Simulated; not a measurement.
YbNi2P2 in space group I4/mmm (No. 139; Yb on 2a, P on 4e, Ni on 4d), PBE (plane waves, PAW), all energies at zero smearing, with the estimated change up to a 700 eV cutoff added, with one set of potentials and settings (totals compare only within such a set). Cell of 5 atoms (1 Yb, 2 P, 2 Ni): -26990.571 eV.

```csv
element,reference phase,E (eV/atom)
Yb,"Fm-3m, 1 atoms in the cell",-13795.0278
P,"Cmce, 4 atoms in the cell",-755.6743
Ni,"Fm-3m, 1 atoms in the cell, spin-polarised",-5839.7239
```

Formation energy per atom, worked out: (-26990.571 − 1×(-13795.0278) − 2×(-755.6743) − 2×(-5839.7239))/5 = -0.949 eV/atom (-92 kJ per mol of atoms), at 0 K, without zero-point energy or fitted corrections.

The workflow started from an entry of the Crystallography Open Database (COD). Its standing as an ambient phase is unchecked. The PBE relaxation kept the symmetry of its start; whether a distortion lowers the energy is not shown. The workflow began spin-polarised and lost its moments. The 4f shell is in the valence. No Hubbard U is applied. The references are the lowest solids computed at this level, not always the standard phases. Scalar-relativistic: spin–orbit coupling is off unless named, which matters more the heavier the elements.

Potentials: the later of the program's two PAW sets.
